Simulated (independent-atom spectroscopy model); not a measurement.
X-ray reflectivity of Sc / WO₃ / La / TaN / SiC

Simulated: specular X-ray reflectivity by Parratt recursion with Névot-Croce roughness and Henke factors; no beam divergence or background; θ is the grazing angle of incidence, not 2θ. Photon energy 8047.8 eV; layers from the top.

| layer | density (g/cm³) | thickness (nm) | roughness of its top (nm) |
| --- | --- | --- | --- |
| Sc | 2.69 | 11.3 | 0.61 |
| WO₃ | 6.58 | 20.1 | 0.22 |
| La | 5.78 | 1.97 | 0.66 |
| TaN | 12.49 | 14.2 | 0.66 |
| SiC | 3.21 | substrate | 0.64 |

```
θ (°)  log₁₀ R
 0.07    -0.02
 0.09    -0.03
 0.11    -0.03
 0.13    -0.04
 0.15    -0.05
 0.17    -0.06
 0.19    -0.07
 0.21    -0.09
 0.23    -0.11
 0.25    -0.15
 0.27    -0.21
 0.29    -0.30
 0.31    -0.44
 0.33    -0.58
 0.35    -0.72
 0.37    -1.86
 0.39    -0.76
 0.41    -0.51
 0.43    -0.66
 0.45    -1.30
 0.47    -1.12
 0.49    -0.91
 0.51    -1.19
 0.53    -2.02
 0.55    -2.36
 0.57    -2.38
 0.59    -2.41
 0.61    -2.01
 0.63    -1.89
 0.65    -1.90
 0.67    -1.85
 0.69    -1.85
 0.71    -2.08
 0.73    -2.77
 0.75    -3.58
 0.77    -2.77
 0.79    -2.89
 0.81    -3.62
 0.83    -2.68
 0.85    -2.26
 0.87    -2.20
 0.89    -2.40
 0.91    -2.84
 0.93    -3.08
 0.95    -2.90
 0.97    -2.90
 0.99    -3.11
 1.01    -3.43
 1.03    -3.79
 1.05    -4.17
```

The reflectivity stays below one half from 0.31° on. Away from its ends the grid shows 6 minima deeper than 0.02 in log₁₀ R, and log₁₀ R is -4.2 at 1.05°.
